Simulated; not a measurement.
Consider the following.

Bi2LiTe3:
```cif
data_Bi2LiTe3
_chemical_formula_sum 'Te3 Bi2 Li1'
_space_group_name_H-M_alt 'P-3m1'
_space_group_IT_number 164
_space_group_name_Hall '-P 3 2"'
_cell_length_a 4.55906
_cell_length_b 4.55906
_cell_length_c 9.99631
_cell_angle_alpha 90.000
_cell_angle_beta 90.000
_cell_angle_gamma 120.000
loop_
_atom_site_label
_atom_site_type_symbol
_atom_site_symmetry_multiplicity
_atom_site_Wyckoff_symbol
_atom_site_fract_x
_atom_site_fract_y
_atom_site_fract_z
_atom_site_occupancy
Te1 Te 2 d 0.66667 0.33333 0.35121 1
Bi1 Bi 2 d 0.33333 0.66667 0.18178 1
Te2 Te 1 a 0.00000 0.00000 0.00000 1
Li1 Li 1 b 0.00000 0.00000 0.50000 1
```

This is the PBE+D3(BJ)-relaxed structure.

**Question.** All from plane-wave PAW PBE+D3(BJ), unless another level is named. Predict the electronic character.

**Answer.** metallic (no gap).

**Question.** And the formation energy from the elements (no fitted shifts)?

**Answer.** -0.33 eV/atom.

**Question.** And the density of states at the Fermi level?

**Answer.** 0.85 states/eV per atom (mean over ±0.08 eV).

**Question.** Predict the gap with spin–orbit coupling.

**Answer.** none (metallic).

The cell is a constructed one: a structure type filled with these elements; neither database checked (COD, Materials Project) lists it. Whether it is the stable phase at ambient conditions was not checked. Symmetry was held in the PBE+D3(BJ) relaxation; of distortions, only those at the zone centre were tested. With an odd number of electrons in the cell and no spin polarisation, the count alone makes it a metal. The references are the lowest solids computed at this level, not always the standard phases. Spin–orbit coupling is left out wherever it is not named.

Potentials: the later of the program's two PAW sets.
